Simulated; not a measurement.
Data:

Bi2Te3:
```
Bi2Te3
1.0
    2.19363     1.26649    10.09522
   -2.19363     1.26649    10.09522
    0.00000    -2.53298    10.09522
Bi Te
2 3
Cartesian
  0.00000   0.00000  18.16674
  0.00000   0.00000  12.11892
  0.00000   0.00000  23.94667
  0.00000   0.00000   6.33899
  0.00000   0.00000   0.00000
```

This is the PBE+D3(BJ)-relaxed structure.

Task: All from the unnamed program at the PBE+D3(BJ) level (PAW), unless another level is named. Give the band gap.

Result: 0.27 eV (direct).

Task: Predict the gap with spin–orbit coupling.

Result: about 0.15 eV on a 6×6×6 k-mesh. The true gap can be smaller, since the band edges can lie between mesh points.

Task: Give the electron effective mass without spin–orbit coupling.

Result: 0.073, 0.073, 0.13 mₑ (principal values).

Task: And the hole effective mass, also without spin–orbit coupling?

Result: 0.052, 0.052, 0.14 mₑ (principal values).

Task: Next, the valence-band maximum?

Result: at Γ without spin–orbit coupling, which inverts the bands there and can move the maximum away.

Space group R-3m. The cell was relaxed with PBE+D3(BJ) under the symmetry of its start. Scalar-relativistic: spin–orbit coupling is off unless named, which matters more the heavier the elements.

Potentials: the earlier of the program's two PAW sets.
